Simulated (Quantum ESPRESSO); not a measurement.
¹¹⁹Sn Mössbauer quadrupole splitting in Na2SnF6

```
Na2SnF6
1.0
    5.02261     0.00000     0.00000
    0.00000     5.02261     0.00000
    0.00000     0.00000    10.03062
Na Sn F
4 2 12
Cartesian
  0.00000   0.00000   3.37229
  0.00000   0.00000   6.65833
  2.51131   2.51131   8.38760
  2.51131   2.51131   1.64302
  0.00000   0.00000   0.00000
  2.51131   2.51131   5.01531
  3.62045   3.62045   0.00000
  1.40216   1.40216   0.00000
  3.91347   1.10914   5.01531
  1.10914   3.91347   5.01531
  3.45425   3.45425   3.54823
  1.56836   1.56836   6.48239
  4.07967   0.94294   8.56354
  0.94294   4.07967   1.46708
  1.56836   1.56836   3.54823
  3.45425   3.45425   6.48239
  0.94294   4.07967   8.56354
  4.07967   0.94294   1.46708
```
The cell comes from the Materials Project (a computed structure). It is Na2SnF6 in P4₂/mnm; whether this form has been observed was not checked. Stability against distortions was not tested. Forces on the atoms reach 0.11 eV/Å at this level.

Cores are frozen. Against all-electron runs on small test molecules, this scheme's |Vzz| missed by −6 to +4 % (−29 % in KF) on F. Na, Sn had no test against all-electron runs. Spin–orbit coupling is left out, a limit on Sn. Where η passes 0.9 the sign of Vzz means little.

Task: Which quadrupole splittings follow from the PAW reconstruction of the field gradient on a scalar-relativistic PBE ground state (a modified build of Quantum ESPRESSO, JTH datasets) (30 Ha, k-mesh 5×5×3 through Γ), with |Q| = 0.132 barn for the excited I = 3/2 Mössbauer level and E_γ = 23.875 keV? Use Δ = ½|eQVzz|(1 + η²/3)^½ c/E_γ, as seen without magnetic splitting.

Result: 
```csv
site,Vzz (10²¹ V/m²),η,Δ (mm/s)
"Sn (atoms 5, 6)",-2.97,0.97,0.28
```
